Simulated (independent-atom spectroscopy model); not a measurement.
# Data sheet for NbSbO₄ from an independent-atom model

Density 5.621 g/cm³ (from a DFT-relaxed cell); formula mass 279 g/mol; mass fractions Nb 33.3 %, Sb 43.7 %, O 23.0 %.

**X-ray fluorescence.** Simulated primary fluorescence of a thick homogeneous sample (Sherman equation, xraylib cascade cross sections); no secondary enhancement or detector response. Only a fixed set of main lines is modelled (Kα, Kβ; from Sc Lℓ, Lη, Lα, Lβ1-4,6,15, Lγ1-3; from Gd Mα and Mβ, which are rough), and Siegbahn partners within 80 eV are merged at their weighted mean. Lines under 1 keV or 0.3 % are left out.

Conditions: 30 keV photons, incidence 30°, take-off 60° from the surface.

```
energy (keV)  assignment  relative intensity  depth (μm)
      16.521      Nb Kα2                51.9          34
      16.615      Nb Kα1               100.0          34
      18.617    Nb Kβ1,3                29.4          40
      18.952      Nb Kβ2                 4.4          41
```

The depth is the 1/e sampling depth of each line in this geometry.

**Core-loss edges.** Calculated core-loss signals from Born partial cross sections, each subshell integrated from its own tabulated edge; fine structure, white lines and giant resonances are missing. Listed are K, p, d and f edges from 35 to 3200 eV; where a pair is split by more than 0.35 of the window only the lower edge is given, and overlap of windows is ignored.

Conditions: 300 keV beam, collection semi-angle 50 mrad, window 200 eV.

```
edge (eV)  assignment  relative intensity  cross section (b)
       96     Sb N2,3                57.0              34100
      202     Nb M4,5               100.0              59800
      361     Nb M2,3                13.4               7990
      528     Sb M4,5                33.8              20200
      532         O K                19.6               2940
      766     Sb M2,3                 4.5               2680
     2371       Nb L3                0.51                303
```

**Photoelectron survey.** Simulated survey. Each area is atoms × Dirac-Hartree-Slater cross section × dipole angular factor (unpolarised light) × TPP-2M mean free path, with flat transmission and tabulated elemental binding energies, so there are no chemical shifts. The TPP-2M gap parameter is set to 0, which shortens the paths if the solid is an insulator. At this photon energy non-dipole terms are ignored and TPP-2M is extrapolated. Listed are full shells bound by more than 14 eV, with kinetic energy above 150 eV and area above 1 % of the strongest (a doublet is listed only if both partners pass the cuts on binding and kinetic energy, and then whole if its stronger partner passes 1 %); Auger lines and the 2s levels of N, O and F are left out, and shallow levels are bands in real solids.

Conditions: photon energy 5414.7 eV, 90° between source and analyser.

Peaks as binding energy (eV) (assignment, relative intensity): 30.8 (Nb 4p3/2, 2.4), 32.1 (Sb 4d5/2, 2.3), 32.6 (Nb 4p1/2, 1.3), 33.3 (Sb 4d3/2, 1.7), 56.4 (Nb 4s, 2.6), 95.6 (Sb 4p, 12.7), 153.2 (Sb 4s, 5.9), 202.3 (Nb 3d5/2, 3.3), 205.0 (Nb 3d3/2, 2.4), 360.6 (Nb 3p3/2, 16.9), 376.1 (Nb 3p1/2, 9.2), 466.6 (Nb 3s, 14.4), 528.2 (Sb 3d5/2, 15.4), 532.0 (O 1s, 19.8), 537.5 (Sb 3d3/2, 11.1), 766.4 (Sb 3p3/2, 40.3), 812.7 (Sb 3p1/2, 22.0), 940.0 (Sb 3s, 24.2), 2371.0 (Nb 2p3/2, 81.7), 2465.0 (Nb 2p1/2, 43.7), 2698.0 (Nb 2s, 47.7), 4132.0 (Sb 2p3/2, 100.0), 4380.0 (Sb 2p1/2, 46.8), 4698.0 (Sb 2s, 25.6).

**Electron-excited X-ray lines.** Simulated for a thin foil from relativistic binary-encounter-Bethe cross sections with tabulated yields, Coster-Kronig feeding and branching; no absorption or detector response. Only a fixed set of main lines is modelled (Kα, Kβ; from Sc Lℓ, Lη, Lα, Lβ1-4,6,15, Lγ1-3; from Gd Mα and Mβ, which are rough), and Siegbahn partners within 80 eV are merged at their weighted mean. Lines under 0.5 % are left out.

Conditions: 300 keV beam, spectrum up to 20 keV.

| energy (keV) | assignment | relative intensity |
| --- | --- | --- |
| 0.525 | O Kα1,2 | 100.0 |
| 1.902 | Nb Lℓ | 2.1 |
| 1.996 | Nb Lη | 0.60 |
| 2.166 | Nb Lα1,2 | 54.1 |
| 2.257 | Nb Lβ1 | 19.4 |
| 2.329 | Nb Lβ3,4 | 4.4 |
| 2.367 | Nb Lβ2,15 | 1.3 |
| 2.664 | Nb Lγ2,3 | 0.66 |
| 3.188 | Sb Lℓ | 2.0 |
| 3.437 | Sb Lη | 0.67 |
| 3.604 | Sb Lα1,2 | 53.7 |
| 3.844 | Sb Lβ1 | 23.5 |
| 3.915 | Sb Lβ3,4 | 9.0 |
| 4.101 | Sb Lβ2,15 | 6.8 |
| 4.349 | Sb Lγ1 | 3.0 |
| 4.600 | Sb Lγ2,3 | 1.8 |
| 16.521 | Nb Kα2 | 9.6 |
| 16.615 | Nb Kα1 | 18.4 |
| 18.617 | Nb Kβ1,3 | 4.6 |
| 18.952 | Nb Kβ2 | 0.68 |
